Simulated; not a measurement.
## Notes on SiF4

```xyz
5
Lattice="-2.7606 2.7867 2.7533 2.7771 -2.7566 2.7397 2.7451 2.7411 -2.7232" Properties=species:S:1:pos:R:3 pbc="T T T"
F     0.0700    0.2997   -0.0659
F     1.0147    0.7368    0.9237
F     3.6886    1.8017    1.8133
Si    1.7963    1.7743    3.6835
F    -0.8449    0.9372    4.4356
```


Formation energy: 0.65 eV an atom against the elements' usual phases (free molecules for gases, crystals otherwise, with no correction for O₂ or N₂), so at this geometry it isn't bound against them. Relaxing would lower it.
Band edges: Within 0.7 eV of the edges, the states project mainly on F p (93 %) below the gap and on Si p (69 %) and F p (27 %) above it.
Contacts: F–F at 1.44 Å: least valence density 1.79 e/Å³ and ELF 0.39 there. Both are smooth PAW fields, read partly inside the augmentation spheres.
Electronic structure: The gap on the k mesh is 0.74 eV; the mesh may miss the band edges, so the true gap of this level can be smaller.
Stress: The pressure is 18.1 GPa (compression positive), so with the atoms held at these fractions the cell would first expand; the forces are large, so a full relaxation may end otherwise. The principal stresses -7.7, 16.2, 45.8 GPa differ, so its shape would change too.
Forces: The largest is on F2: 10.25 eV/Å, components (6.92, 1.34, 7.44). It makes 170° with the line to a nearest neighbour, F1 at 1.44 Å, pointing away from it.

Origin: a cell with a point defect, so it need not be a known compound. 

Cost: the run behind this (5 atoms in its input) took 11 s (wall time) on 2 threads (processor not recorded). The program was a development build.
